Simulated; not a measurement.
LaN (rock salt), relaxed with PBEsol (plane waves, PAW): a = b = c = 5.2520 Å, α = β = γ = 90.00°.

| Item | Value |
|---|---|
| ΔH_f (eV/atom) | -1.36 |
| B₀ by P(V) fit (GPa) | 129 |

Problem. The same phase is relaxed and computed with PBE in the same code. What are the cell and these values now?

Solution. a = 5.311 Å, b = 5.311 Å, c = 5.311 Å, α = 90.00°, β = 90.00°, γ = 90.00°.

- ΔH_f (eV/atom) = -1.26
- B₀ by P(V) fit (GPa) = 121

Standing as an ambient phase not checked: LaN, rock salt. Unstable at this level: LaN, rock salt with PBEsol. All cells were relaxed under the symmetry of their starts (and spin orders); stability against distortions was not tested throughout. Spin–orbit coupling is left out wherever it is not named.

Potentials: the earlier of the program's two PAW sets. The files were generated under PBE; for other functionals the program regenerates the frozen cores, and for LDA and PBEsol the local potential too.

The program is a plane-wave DFT code.

Formation energies count from the lowest solids of the elements computed at the same level, not from gases.
